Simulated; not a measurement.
Simulated powder pattern, Cu Kα, λ = 1.54184 Å (kinematic, ideal powder, no thermal factors, no anomalous dispersion; the 30 strongest lines at most, above 1 %, up to 2θ = 90°):

```tsv
2θ (°)	d (Å)	I/Imax (%)
27.97	3.190	100
32.41	2.763	50
46.48	1.954	33
55.13	1.666	38
57.80	1.595	11
67.85	1.381	4.7
74.91	1.268	14
77.21	1.236	13
86.23	1.128	9.4
```

The pattern belongs to a structure relaxed with PBE (plane waves, PAW).

### Question
Pick the material that matches.
A. HfSiO4, I4_1/amd (Hf on 4a, Si on 4b, O on 16h)
B. Sn, diamond
C. Au, fcc (Cu type)
D. Ca, fcc (Cu type)

### Answer
D, Ca, fcc (Cu type)

### Question
Give the lattice parameters.

### Answer
a = 5.526 Å.

Space group Fm-3m (fcc (Cu type)). The PBE relaxation kept the symmetry of its start.

Potentials: the earlier of the program's two PAW sets.
